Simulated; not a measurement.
Starting cell, hypothetical PdGe (rock salt):

```
CELL_PARAMETERS angstrom
      0.00000     2.56412     2.56412
      2.56412     0.00000     2.56412
      2.56412     2.56412     0.00000
ATOMIC_POSITIONS crystal
  Ge 0.00000 0.00000 0.00000
  Pd 0.50000 0.50000 0.50000
```

In this cell atom 1 (Ge, nearest neighbour Pd at 2.564 Å; its periodic images, 3.6 Å or more away, move with it) is moved by u·(1.000, 0.000, 0.000) + v·(0.000, 0.000, 1.000); the rest is frozen.

Computed with PBEsol (plane waves to 420 eV, PAW, scalar-relativistic). k mesh 13×13×13 (Γ-centred), Fermi-Dirac smearing 0.05 eV. The energy includes the smearing's −TS. Points where atoms come too close for the PAW data are left out (x in tables, blank in figures). With partly filled bands, energies and forces of such displacements shift with the k mesh and the smearing. PdGe is run without spin polarisation. PdGe was placed on the rocksalt prototype; in this space group it isn't among the measured cells at hand, so it is a hypothetical phase, unless it forms under other conditions; the measured ambient cells at hand have space group No. 62. PdGe was relaxed with its symmetry unable to fall. ΔE is measured from the undisplaced structure. Axes are in Å.

### Question
Give the computed ΔE (eV/cell) at all points of the grid u = -0.640, -0.320, 0.000, 0.320, 0.640 by v = -0.640, -0.320, 0.000, 0.320, 0.640.

### Answer
ΔE (eV/cell), with u across and v down:

```csv
v \ u,-0.640,-0.320,0.000,0.320,0.640
-0.640,2.539,1.956,x,1.956,2.539
-0.320,1.956,0.399,0.217,0.399,1.956
0.000,x,0.217,0.000,0.217,x
0.320,1.956,0.399,0.217,0.399,1.956
0.640,2.539,1.956,x,1.956,2.539
```

(A displaced cell: forces are minus the slopes of the energy, force constants its curvatures, and phonons follow from these.)
